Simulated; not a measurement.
CrN:
```yaml
crystal:
  lattice:
    - [2.63325, 0.00000, 0.00000]
    - [-1.31662, 2.28046, 0.00000]
    - [0.00000, 0.00000, 2.55791]
  atoms:
    - { symbol: Cr, position: [0.66667, 0.33333, 0.50000] }
    - { symbol: N, position: [0.33333, 0.66667, 0.00000] }
```

Relaxed with HSE06. Special points in fractions of this cell's reciprocal vectors: Γ (0.000, 0.000, 0.000); M (0.500, 0.000, 0.000); K (0.333, 0.333, 0.000); A (0.000, 0.000, 0.500); L (0.500, 0.000, 0.500); H (0.333, 0.333, 0.500).

Q: List the band energies nearest the Fermi level at these points for DFT-HSE06 with PAW potentials.

A: In eV from the Fermi level; about four levels below and three above (degenerate sets whole), none deeper than 8.9 eV; … stands for higher levels left out; points with the same levels are listed once.

```csv
k,below,above
Γ,-5.90 -5.90 -5.15 -3.40,0.51 0.51 …
M,-6.27 -4.65 -4.12,0.01 1.55 1.88
K,-8.36 -6.18 -1.14 -1.08,0.11 0.91 …
A,-4.75 -4.75 -2.17 -2.17,1.08 …
L,-8.60 -7.15 -1.84,1.28 1.86 3.17
H,-5.99 -2.22,1.51 2.49 3.54
```

Space group P-6m2. The workflow started from a Materials Project entry (that database holds measured and hypothetical structures alike); the Crystallography Open Database copy checked does not list it. COD files the formula under space group No. 225, so this cell is another polymorph or a model. Whether it is the stable phase at ambient conditions was not checked. The HSE06 relaxation kept the symmetry of its start; its stability against distortions is not shown here. The workflow began spin-polarised and lost its moments; the HSE06 bands are for the non-magnetic state, and a magnetic state, which HSE06 may favour, is not ruled out. The cell computed holds one magnetic atom, so no antiferromagnetic order was within reach. The hybrid run found no gap, on a 10×10×9 k-mesh.

Potentials: the later of the program's two PAW sets.
